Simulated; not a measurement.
## SrMg3: what symmetry allows forces and stress to be

```yaml
crystal:
  lattice:
    - [-2.79232, 2.79232, 3.70515]
    - [2.79232, -2.79232, 3.70515]
    - [2.79232, 2.79232, -3.70515]
  atoms:
    - { symbol: Sr, position: [0.01843, 0.01843, 0.00000] }
    - { symbol: Mg, position: [0.54416, 0.54416, 0.00000] }
    - { symbol: Mg, position: [0.71871, 0.21871, 0.50000] }
    - { symbol: Mg, position: [0.21871, 0.71871, 0.50000] }
```

Computed with DFT PBEsol, scalar-relativistic, plane waves, PAW.

Settings: cutoff 420 eV, Γ-centred mesh 12×12×12 on the computed 4-atom cell, Gaussian smearing of 0.10 eV; no spin polarisation.

This distorted cell has space group I4mm, with 8 operations.

**Question.** Without a calculation: in which directions can each atom feel a force?

**Answer.** A force must be left unchanged by every operation that keeps its atom in place, so it lies in the space that those operations leave fixed. Atoms that the group maps onto each other feel forces of one size.
| atom | site symmetry | operations at the site | equivalent to atom | allowed force (Cartesian) |
| --- | --- | --- | --- | --- |
| Sr1 | 4mm | 8 | 1 | along (0.00, 0.00, 1.00) |
| Mg2 | 4mm | 8 | 2 | along (0.00, 0.00, 1.00) |
| Mg3 | 2mm. | 4 | 3 | along (0.00, 0.00, 1.00) |
| Mg4 | 2mm. | 4 | 3 | along (0.00, 0.00, 1.00) |

That leaves 3 independent force components of 12, tied by 1 condition that the forces sum to zero, so 2 remain. A relaxation in this cell that keeps the symmetry moves the atoms in these directions alone.

**Question.** And the stress tensor?

**Answer.** It must be invariant under the point group, which leaves 2 independent components: yz, xz, xy vanish; xx = yy.

**Question.** Do the computed values obey this?

**Answer.** Yes. Forces (eV/Å):
```
Sr1  0.000  0.000 -0.929
Mg2  0.000  0.000 -0.704
Mg3  0.000  0.000  0.817
Mg4  0.000  0.000  0.817
```

Stress (GPa, compression positive, xx yy zz yz xz xy): 0.22 0.22 -0.50 0.00 0.00 0.00. The program imposes the same operations on density, forces and stress, so this confirms the analysis and is no independent test of the calculation.

Cost: the PBEsol single point behind this (4 atoms in its input) took 19 s (wall time) on one thread (processor not recorded). The program was a development build.
